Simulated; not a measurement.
Question: Each is relaxed and computed with DFT-LDA with PAW potentials. Which is the only metal?
(A) MoP2, Cmc2_1 (Mo on 4a, P on 4a, P on 4a)
(B) AlP, zinc blende
(C) MoS2, P6_3/mmc (Mo on 2b, S on 4f)
(D) MoSe2, P6_3/mmc (Mo on 2c, Se on 4f)

Answer: A, MoP2, Cmc2_1 (Mo on 4a, P on 4a, P on 4a). MoP2: metal; MoSe2: gap 0.72 eV (indirect); MoS2: gap 0.81 eV (indirect); AlP: gap 1.42 eV (indirect). Not the usual ambient phase: MoS2, P6_3/mmc (Mo on 2b, S on 4f). Standing as an ambient phase not checked: MoP2, Cmc2_1 (Mo on 4a, P on 4a, P on 4a). Weakly bound layers, chains or molecules computed without a dispersion correction, so cells and soft constants are ill determined: MoSe2, P6_3/mmc (Mo on 2c, Se on 4f); MoS2, P6_3/mmc (Mo on 2b, S on 4f). All cells were relaxed under the symmetry of their starts (and spin orders); stability against distortions was not tested throughout. Rows with no word on spin ran without spin polarisation. Scalar-relativistic: spin–orbit coupling is off unless named, which matters more the heavier the elements.

Potentials: the earlier of the program's two PAW sets. The files were generated under PBE; for other functionals the program regenerates the frozen cores, and for LDA and PBEsol the local potential too.
